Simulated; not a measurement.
Problem. Monolayer Mo2NO2 (M2XT2 MXene (hcp sites)-type, P-3m1 in the vacuum cell, 5 atoms) is relaxed with DFT-r²SCAN+D4 with PAW potentials. What in-plane lattice and thickness result?

Solution. a = 2.848 Å; 5.17 Å between the outermost nuclei.

Electronic character: metallic. Work function: 5.69 eV. Gap with spin–orbit coupling: none.

The layer was typed in or built on a layer type; whether it exists free-standing was not checked. Symmetry was held in the r²SCAN+D4 relaxation; its stability against distortions is not shown here. The workflow began spin-polarised and lost its moments. No Hubbard U is applied. Spin–orbit coupling is left out wherever it is not named.

Potentials: the later of the program's two PAW sets.
